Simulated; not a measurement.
Input:

PbI$_{2}$ (CdI2 type)

```xyz
3
Lattice="4.5599 0.0000 0.0000 -2.2800 3.9490 0.0000 0.0000 0.0000 7.0539" Properties=species:S:1:pos:R:3 pbc="T T T"
Pb     0.0000     0.0000     0.0000
I      0.0000     2.6327     1.8814
I      2.2800     1.3163     5.1725
```

E(V) scan at fixed shape, V₀ the volume above. The atoms relax within the cell's symmetry.

The numbers are results of r2SCAN+rVV10 (plane waves to 500 eV, PAW, scalar-relativistic), not measurements. k mesh 8×8×5 (Γ-centred), Fermi-Dirac smearing 0.05 eV. The energy includes the smearing's −TS. Compression counts positive. With the shape held, the modulus is that of even scaling; a crystal free to change shape is softer. PbI2 was relaxed with its symmetry unable to fall. Spin-orbit coupling is left out, though I and Pb are heavy. The zero of ΔE is the relaxed starting cell.

The scan covers V/V₀ from 0.840 to 1.160 in 9 points.

Problem. What is the fitted pressure derivative B₀′?

Solution. 7.1.

Problem. What bulk modulus at fixed cell shape B₀ follows from a third-order Birch-Murnaghan fit?

Solution. 14.5 GPa.

(Under strain, the slope of the energy per volume gives the stress and its curvature an elastic modulus.)
